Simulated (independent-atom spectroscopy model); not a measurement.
## Electron backscattering and penetration of Ba₃YRuPtO₉

Material: Ba₃YRuPtO₉, density 6.781 g/cm³ (from a DFT-relaxed cell). Monte Carlo simulation with 6000 electron tracks, free-atom Dirac elastic cross sections and the Joy-Luo stopping power; no straggling, secondaries or channelling.

Beam tilt 60° from the normal.

```tsv
beam (keV)	backscatter coefficient	mean exit energy / beam energy	depth holding 99 % of tracks (nm)	median deposition depth (nm)	radius holding 90 % of exits (nm)
3	0.52	0.74	68	15	41
25	0.56	0.81	1900	490	1100
30	0.57	0.81	2500	650	1400
```

Run: 1.4 s of CPU time on 1 thread of Intel(R) Xeon(R) Processor @ 2.60GHz (shared host), peak memory 0.87 GiB.
